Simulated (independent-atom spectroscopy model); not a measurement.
# Data sheet for Cs₂KYF₆ from an independent-atom model

Density 4.003 g/cm³ (from a cell in the Crystallography Open Database); formula mass 508 g/mol; mass fractions Cs 52.3 %, K 7.7 %, Y 17.5 %, F 22.4 %.

**Photoelectron survey.** Simulated survey. Each area is atoms × Dirac-Hartree-Slater cross section × dipole angular factor (unpolarised light) × TPP-2M mean free path, with flat transmission and tabulated elemental binding energies, so there are no chemical shifts. The TPP-2M gap parameter is set to 0, which shortens the paths if the solid is an insulator. At this photon energy non-dipole terms are ignored and TPP-2M is extrapolated. Listed are full shells bound by more than 14 eV, with kinetic energy above 150 eV and area above 1 % of the strongest (a doublet is listed only if both partners pass the cuts on binding and kinetic energy, and then whole if its stronger partner passes 1 %); Auger lines and the 2s levels of N, O and F are left out, and shallow levels are bands in real solids.

Conditions: photon energy 2984.3 eV, 90° between source and analyser.

| binding energy (eV) | assignment | relative intensity |
| --- | --- | --- |
| 22.7 | Cs 5s | 2.4 |
| 23.1 | Y 4p3/2 | 2.5 |
| 24.4 | Y 4p1/2 | 1.3 |
| 34.8 | K 3s | 1.4 |
| 43.8 | Y 4s | 2.0 |
| 77.5 | Cs 4d5/2 | 17.8 |
| 79.8 | Cs 4d3/2 | 12.7 |
| 155.8 | Y 3d5/2 | 6.1 |
| 157.7 | Y 3d3/2 | 4.3 |
| 161.3 | Cs 4p3/2 | 26.7 |
| 172.4 | Cs 4p1/2 | 14.0 |
| 232.3 | Cs 4s | 13.4 |
| 294.6 | K 2p3/2 | 5.1 |
| 297.3 | K 2p1/2 | 2.6 |
| 298.8 | Y 3p3/2 | 18.8 |
| 310.6 | Y 3p1/2 | 10.0 |
| 378.6 | K 2s | 10.4 |
| 392.0 | Y 3s | 11.5 |
| 685.4 | F 1s | 71.0 |
| 726.6 | Cs 3d5/2 | 95.1 |
| 740.5 | Cs 3d3/2 | 67.3 |
| 1003.0 | Cs 3p3/2 | 100.0 |
| 1071.0 | Cs 3p1/2 | 50.1 |
| 1211.0 | Cs 3s | 38.7 |
| 2080.0 | Y 2p3/2 | 65.1 |
| 2156.0 | Y 2p1/2 | 32.2 |
| 2373.0 | Y 2s | 19.0 |

**Photon attenuation.** Calculated by the mixture rule from the Elam, Ravel and Sieber tables (narrow beam).

```csv
hν (keV),μ/ρ (cm²/g),half-value layer (mm),photo (%),coherent (%),incoherent (%)
8.048,202.0,0.00857,98.7,1.2,0.0
17.48,39.67,0.0436,97.0,2.7,0.2
20,27.87,0.0621,96.3,3.3,0.4
80,2.351,0.736,90.1,4.7,5.2
99.6,1.336,1.30,85.5,5.6,8.9
100,1.322,1.31,85.3,5.6,9.0
122.1,0.8066,2.15,79.2,6.5,14.3
246,0.1985,8.72,43.7,7.3,49.0
293,0.1557,11.1,34.3,6.7,59.0
511,0.09066,19.1,13.6,3.9,82.5
```

**Electron mean free paths.** Computed with TPP-2M (inelastic) and free-atom Dirac partial waves (elastic, transport); the effective attenuation length for overlayers is L = λ(1 − 0.738 ω) with albedo ω = λ/(λ + λ_tr). The TPP-2M gap parameter is set to 0, which shortens the paths if the solid is an insulator. Both formulas are extrapolated above 2 keV.

TPP-2M valence count per formula unit: 48; free-electron plasmon energy 17.7 eV.

```
energy (eV)  inelastic λ (nm)  elastic (nm)  transport (nm)  albedo  attenuation length (nm)
        100             0.516         0.419            1.07   0.325                    0.392
        200             0.716         0.592            1.78   0.287                    0.564
        500              1.30         0.943            4.10   0.240                     1.07
        511              1.32         0.954            4.20   0.239                     1.09
       1830              3.49          2.01            20.0   0.148                     3.11
       2000              3.75          2.13            22.5   0.142                     3.35
       5000              7.95          3.88            84.1   0.086                     7.44
      10000              14.3          6.29             242   0.056                     13.7
```
